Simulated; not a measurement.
**Ag: computed property card**

Ag:
Space group Pm-3m (No. 221); a = b = c = 2.685 Å, α = β = γ = 90.00°

```tsv
atom	site	symmetry	x	y	z
Ag	1a	m-3m	0.0000	0.0000	0.0000
```

Space group Pm-3m (No. 221), simple cubic; conventional cell a = b = c = 2.685 Å, α = β = γ = 90.00°.

Method: PBEsol in a plane-wave PAW code. The cell and atoms are relaxed at this level. Other levels are named where they apply.

### Cell and energy

| Item | Value |
|---|---|
| Volume per atom | 19.36 Å³ |
| Density | 9.25 g/cm³ |

### Electronic structure

| Property | Result |
|---|---|
| Electronic character | metallic (no gap) |
| Density of states at the Fermi level | 0.26 states/eV per atom (mean over ±0.08 eV) |
| Gap with spin–orbit coupling | none (metallic) |

### Mechanics

| Item | Value |
|---|---|
| Bulk modulus (Birch–Murnaghan fit) | 883 kbar |
| Pressure derivative B′ | 5.7 |
| Elastic constants (relaxed ions, GPa) | C11 = 239, C12 = 13.4, C44 = -15.3 |
| Mechanical stability | unstable (C has a negative eigenvalue) |

A made-up cell: these elements were put on the sites of a structure type; neither database checked (COD, Materials Project) lists it. It is not the phase usual at ambient conditions (space group No. 225). The PBEsol relaxation kept the symmetry of its start. No spin polarisation was allowed. As this level gives no gap, shear constants depend on the k-mesh and smearing (Fermi–Dirac, 0.1 eV here). Scalar-relativistic: spin–orbit coupling is off unless named, which matters more the heavier the elements.

Potentials: the earlier of the program's two PAW sets. The files were generated under PBE; for other functionals the program regenerates the frozen cores, and for LDA and PBEsol the local potential too.
